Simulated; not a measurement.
SiO$_{2}$:
```xyz
6
Lattice="4.1947 0.0000 0.0000 0.0000 4.1947 0.0000 0.0000 0.0000 2.6784" Properties=species:S:1:pos:R:3 pbc="T T T"
Si     0.0000     0.0000     0.0000
Si     2.0974     2.0974     1.3392
O      1.2839     1.2839     0.0000
O      3.3812     0.8135     1.3392
O      0.8135     3.3812     1.3392
O      2.9109     2.9109     0.0000
```

x, y and z are the axes in which the lattice vectors are written.

**Question.** Give the high-frequency dielectric tensor and the Born effective charge tensors of the independent atoms from DFPT, PBEsol (plane waves, PAW).

**Answer.** 
ε∞:
```
3.43  0.00  0.00
0.00  3.43  0.00
0.00  0.00  3.60
```
Z* of atom 1 (Si), rows: field, columns: displacement, in e:
```
3.82  0.38  0.00
0.38  3.82  0.00
0.00  0.00  4.08
```
Z* of atom 3 (O), rows: field, columns: displacement, in e:
```
-1.91  -0.59   0.00
-0.59  -1.91   0.00
 0.00   0.00  -2.04
```

Space group P4_2/mnm (rutile). This is a known high-pressure phase of the composition, computed here at zero pressure and temperature. Symmetry was held in the PBEsol relaxation; whether a distortion lowers the energy is not shown.

Potentials: the later of the program's two PAW sets.
